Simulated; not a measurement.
CdSeS₃ and its competing phases

These are results of DFT PBE, scalar-relativistic, plane waves, PAW, not measurements. All cells share a 420 eV cutoff and Γ-centred k meshes spaced at most about 0.3 Å⁻¹ (about 0.25 or finer for metals, 2π included). No spin polarisation.

Formation energies are uncorrected and refer to the elements' standard structures at the same level.

All energies are static (0 K, no zero-point motion). The reference forms of S and Se are held partly by dispersion forces, which this level lacks.

The competitors are the elements and 6 reference phases of this chemical system (from databases or known types: Cd2S, Cd2SeS, CdS, CdS2, CdSe, CdSe2), relaxed at the same level; other known phases may be missing.

The candidate was reached from: RbAgCl3 type (Pm), changed on relaxing.

```
Cd Se S
1.0
     4.68511    0.00000    0.00000
     0.00000    5.02742    0.00000
     0.00000    0.00000    5.41964
Cd Se S
1 1 3
Direct
  0.50000 0.50000 0.37323
  0.00000 0.00000 0.69681
  0.50000 0.00000 0.55420
  0.00000 0.50000 0.15722
  0.00000 0.50000 0.77854
```

Task: Into what would it decompose?

Result: Its formation energy is -0.015 eV/atom. The lowest competing mixture at this composition is this:

```tsv
phase	space group	source	share of atoms	ΔE_f (eV/atom)
Se	-	element	0.2000	0.000
S	-	element	0.4000	-0.0011
CdS	P6_3mc (No. 186)	COD	0.4000	-0.660
```

The lowest database cell of S (-0.0011) lies slightly below the reference, hence the non-zero entry.

The mixture lies at -0.264 eV/atom, and the candidate lies 0.25 eV/atom above it. The candidate matches no cell in the subsets of the Crystallography Open Database and the Materials Project at hand. The margin is far too high for a likely synthesis. It holds S–S pairs (shortest 2.05 Å).
